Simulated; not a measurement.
The relaxed structure here is a generated cell of Bi: the first start was made by placing the elements on the sites of a structure type, and the end was not matched to a known phase here, so it may be hypothetical. Known forms of Bi include space group No. 166.

One stationary structure of Bi. Level of theory: r2SCAN (plane waves to 500 eV, PAW, scalar-relativistic).

```xyz
8
Lattice="6.3491 0.0000 0.0000 0.0000 6.3491 0.0000 0.0000 0.0000 6.3491" Properties=species:S:1:pos:R:3 pbc="T T T"
Bi     1.5873     0.0000     3.1746
Bi     4.7618     0.0000     3.1746
Bi     0.0000     3.1746     1.5873
Bi     0.0000     3.1746     4.7618
Bi     3.1746     1.5873     0.0000
Bi     3.1746     4.7618     0.0000
Bi     0.0000     0.0000     0.0000
Bi     3.1746     3.1746     3.1746
```

Task: Find the space group and the Wyckoff positions (tolerance 0.01 Å).

Result: Space group Pm-3n (No. 223); a = 6.349 Å, b = 6.349 Å, c = 6.349 Å, α = 90.00°, β = 90.00°, γ = 90.00°

```
atom  site  symmetry       x       y       z
----  ----  --------  ------  ------  ------
Bi      6c     -4m.2  0.0000  0.5000  0.2500
Bi      2a      m-3.  0.0000  0.0000  0.0000
```

Task: Give the shortest distances between elements (the closest pairs, up to four, under 3.6 Å).

Result: Bi–Bi 3.17 Å.

| Item | Value |
|---|---|
| Volume per atom | 31.99 Å³ |
| Band gap | zero (metallic) |
| Density of states at the Fermi level | about 0.76 states/eV/atom (0.05 eV Fermi–Dirac broadening, 8×8×8 k-mesh) |

No spin polarisation in the result.

The run could not lower the symmetry of its start; a shaken copy of this end point relaxes with r2SCAN to R-3m (No. 166), 0.37 eV/atom lower.
